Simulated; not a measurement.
**CsCl-type AcN**

The computed numbers are results of PBE with spin–orbit coupling (two-component spinors) in a plane-wave PAW code at 600 eV, 10×10×10 k-mesh, Gaussian smearing of 0.05 eV; PAW files: the program's generated set soft_2.

```
Ac N
1.0
     3.29940    0.00000    0.00000
     0.00000    3.29940    0.00000
     0.00000    0.00000    3.29940
Ac N
1 1
Cartesian
  0.0000 0.0000 0.0000
  1.6497 1.6497 1.6497
```

This is a trial structure made by placing the elements on a prototype's sites, so it needn't be the stable form.

Cell and atoms are those of this level's equilibrium.

The cell has space group Pm-3m (read at 0.01 Å). In it the stress is 0.01, 0.01, 0.01, 0.00, 0.00, 0.00 GPa and the largest force component 0.000 eV/Å. Each change below starts from this cell, without further relaxation. Stress is in GPa, positive in compression, in the order xx, yy, zz, yz, xz, xy; energies are counted from the cell above and are free energies with the smearing's entropy, which match forces and stress in a metal.

Question: What happens when atom 2 (N) is moved by 0.12 Å along y?

Answer: The energy changes by -20.7 meV per cell, and the force on it along the shift is 0.270 eV/Å (−F/u = -2.25 eV/Å²). Stress: 0.36, 0.11, 0.36, 0.00, 0.00, 0.00.
```
atom  Fx (eV/Å)      Fy     Fz
 Ac1      0.000  -0.270  0.000
  N2      0.000   0.270  0.000
```

Question: What stress follows from an engineering strain of -2 % in yy, atoms carried along?

Answer: -0.18, 7.27, -0.18, 0.00, 0.00, 0.00 GPa; the energy changes by 16.0 meV per cell.
The change of the stress over the strain gives a clamped-atom stiffness of about 363 GPa for this component, a secant value that lies under the elastic constant in tension and over it in compression, by several per cent for each per cent of strain.
In a harmonic crystal the energy would rise by V(½Cε² − σ₀ε), with σ₀ the stress of the unstrained cell, = 16.3 meV, which matches.

A displaced or strained copy of the relaxed cell lay 10.4 meV/atom lower, so the structure isn't a true minimum at this level.

Cost: 3 timed runs behind this (inputs of 2 atoms) took 51 to 61 s of wall time each, on 4 threads (processor not recorded). The program was a development build.
